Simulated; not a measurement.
YGe$_{3}$ (space group Cmcm)

```xyz
8
Lattice="1.9718 -10.2688 0.0000 1.9718 10.2688 0.0000 0.0000 0.0000 3.8490" Properties=species:S:1:pos:R:3 pbc="T T T"
Y      1.9718     1.6928     2.8867
Y      1.9718    -1.6928     0.9622
Ge     1.9718    -6.3795     2.8867
Ge     1.9718     6.3795     0.9622
Ge     1.9718    -9.4651     0.9622
Ge     1.9718     9.4651     2.8867
Ge     1.9718     3.9226     0.9622
Ge     1.9718    -3.9226     2.8867
```

The slice is a (010) plane (indices of the conventional cell) through the point (0.189, 0.811, 0.250) (fractional), spanned by u = [001] and v = [110] in vectors of this cell: u (3.85 Å) and v (3.94 Å, at 90° to u). It covers one period; positions are fractions (u, v).

Calculation: LDA (plane waves to 420 eV, PAW, scalar-relativistic). k mesh 12×12×12. Inside the PAW spheres the values are not all-electron values, and peaks at nuclei hang on which shells count as valence. This structure of YGe3 comes from the Materials Project and wasn't matched to a measured cell, so whether it has been observed is unchecked. YGe3 is run without spin polarisation. YGe3 was relaxed with its symmetry unable to fall.

Question: Predict the map of the electron localisation function (ELF) on the slice.

Answer: 
```
|xxxxxx225566665522000000225566665522xxxx|
|xxxx1144666677553322222233557766664411xx|
|2222446666778866555544555566887766664422|
|5566667788999988776666667788999988776666|
|6666778899999988666666666688999999887766|
|7777888899998877665555556677889999888877|
|5566667799887766442222224466778899776666|
|333344668877664411xxxxxx1144667788664433|
|1111336677666622xxxxxxxxxx22666677663311|
|0011336677665511xxxxxxxxxx11556677663311|
|1111336677666622xxxxxxxxxx22666677663311|
|333344668877664411xxxxxx1144667788664433|
|5566667799887766442222224466778899776666|
|7777888899998877665555556677889999888877|
|6666778899999988666666666688999999887766|
|5566667788999988776666667788999988776666|
|2222446666778866555544555566887766664422|
|xxxx1144666677553322222233557766664411xx|
|xxxxxx225566665522000000225566665522xxxx|
|xxxxxx115555665522000000225566555511xxxx|
```
Scale: ten equal steps from 0.12 (start of '0') to 0.56 (end of '9'), in the order '0123456789'. Values: electron localisation function (ELF). The map has 20 points along u (two characters each, u = 0 at the left) and 20 along v (v = 0 in the bottom row). Points within 0.5 Å of a nucleus are blanked (x), as the pseudised field means little there.
